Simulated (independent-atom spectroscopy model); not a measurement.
Calculated for a thin film: kinematic factor at the mean atomic weight, Rutherford cross section in the laboratory frame with L'Ecuyer screening, area = atoms × cross section. Energy loss, isotope splitting and nuclear resonances are left out, resolution is ideal, and atoms about as light as the ion give no peak. Conditions: 1 MeV ⁴He ions, scattering angle 170°.

Task: Which composition gives this spectrum?

```
energy (keV)  relative intensity
         763                54.6
         779                63.0
         893               100.0
```

In this model the signal per atom, relative to the largest, is 0.218 for the peak at 763, 0.252 for the peak at 779, 1.00 for the peak at 893.

A. CeCo₄Cu
B. Ce₂Co₁₀Cu₃
C. Ce₂Co₅Cu₅
D. CeCo₃Cu₂

Result: C. Assignments: 763 Co, 779 Cu, 893 Ce. Intensity over signal per atom gives Co 54.6/0.218 ≈ 250, Cu 63.0/0.252 ≈ 250, Ce 100.0/1.00 ≈ 100, in the ratio 5 : 5 : 2.
